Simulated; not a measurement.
CsAu:
```yaml
crystal:
  lattice:
    - [4.27411, 0.00000, 0.00000]
    - [0.00000, 4.27411, 0.00000]
    - [0.00000, 0.00000, 4.27411]
  atoms:
    - { symbol: Cs, position: [0.00000, 0.00000, 0.00000] }
    - { symbol: Au, position: [0.50000, 0.50000, 0.50000] }
```

Relaxed with r²SCAN. Special points in fractions of this cell's reciprocal vectors: Γ (0.000, 0.000, 0.000); X (0.000, 0.500, 0.000); M (0.500, 0.500, 0.000); R (0.500, 0.500, 0.500).

Problem. List the band energies nearest the valence-band maximum at these points for r²SCAN with spin–orbit coupling (plane waves, PAW).

Solution. In eV from the valence-band maximum; about four levels below and three above (degenerate sets whole), none deeper than 8.9 eV; points with the same levels are listed once.

```json
[
 {"k": "Γ", "below": "-1.85 -1.85 -1.85 -1.85 -1.59 -1.59", "above": "4.40 4.40 4.40 4.40"},
 {"k": "X", "below": "-1.56 -1.56 -0.84 -0.84", "above": "1.28 1.28 4.38 4.38"},
 {"k": "M", "below": "-1.52 -1.52 -1.04 -1.04", "above": "3.58 3.58 3.96 3.96"},
 {"k": "R", "below": "-1.42 -1.42 -1.42 -1.42 0.00 0.00", "above": "1.48 1.48 2.05 2.05 2.05 2.05"}
]
```

Space group Pm-3m (CsCl type). The first step of the workflow began from a Materials Project structure, measured or hypothetical; the Crystallography Open Database files this formula in space group No. 221, but the cells were not matched. Its standing as an ambient phase is unchecked. The cell was relaxed with r²SCAN under the symmetry of its start; whether a distortion lowers the energy is not shown.

Potentials: the later of the program's two PAW sets.
